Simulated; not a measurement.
ScSiO:
```yaml
crystal:
  lattice:
    - [3.26345, 0.00000, 0.00000]
    - [0.00000, 3.26345, 0.00000]
    - [0.00000, 0.00000, 7.54037]
  atoms:
    - { symbol: Sc, position: [0.00000, 0.50000, 0.66630] }
    - { symbol: Sc, position: [0.50000, 0.00000, 0.33370] }
    - { symbol: Si, position: [0.00000, 0.00000, 0.00000] }
    - { symbol: Si, position: [0.50000, 0.50000, 0.00000] }
    - { symbol: O, position: [0.50000, 0.00000, 0.61111] }
    - { symbol: O, position: [0.00000, 0.50000, 0.38889] }
```

Relaxed with PBE. Special points in fractions of this cell's reciprocal vectors: Γ (0.000, 0.000, 0.000); X (0.000, 0.500, 0.000); M (0.500, 0.500, 0.000); Z (0.000, 0.000, 0.500); R (0.000, 0.500, 0.500); A (0.500, 0.500, 0.500).

Problem. List the band energies nearest the Fermi level at these points for PBE in a plane-wave PAW code.

Solution. In eV from the Fermi level; about four levels below and three above (degenerate sets whole), none deeper than 8.9 eV; points with the same levels are listed once.

```json
[
 {"k": "Γ", "below": "-2.17 -1.33 -1.33 -0.84", "above": "0.09 1.71 2.12"},
 {"k": "X", "below": "-4.30 -4.30 -1.17 -1.17", "above": "1.33 1.33 1.77 1.77"},
 {"k": "M", "below": "-3.76 -3.76 -0.58 -0.58", "above": "1.77 1.77 2.74 2.74"},
 {"k": "Z", "below": "-1.26 -1.26 -0.65 -0.23", "above": "2.02 2.20 2.20"},
 {"k": "R", "below": "-4.26 -4.26 -1.78 -1.78", "above": "1.47 1.47 2.26 2.26"},
 {"k": "A", "below": "-3.57 -3.57 -1.08 -1.08", "above": "1.87 1.87 2.43 2.43"}
]
```

Space group P4/nmm. The start of the workflow was typed in or built on a structure type; neither database checked (COD, Materials Project) lists it. Its standing as an ambient phase is unchecked. The cell was relaxed with PBE under the symmetry of its start; whether a distortion lowers the energy is not shown. The run is not spin-polarised.

Potentials: the earlier of the program's two PAW sets.
